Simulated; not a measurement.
NbB$_{2}$ in space group P6/mmm (No. 191; B on 2d, Nb on 1a) is relaxed with the unnamed program at the PBE level (PAW). What lattice parameters of the conventional cell result?

a = 3.108 Å, c = 3.329 Å.

Is it a metal or does it have a gap at this level?

No gap at this level.

The workflow started from an entry of the Crystallography Open Database (COD). Whether it is the stable phase at ambient conditions was not checked. Symmetry was held in the PBE relaxation; its stability against distortions is not shown here. The run is not spin-polarised. Spin–orbit coupling is left out wherever it is not named.

Potentials: the later of the program's two PAW sets.
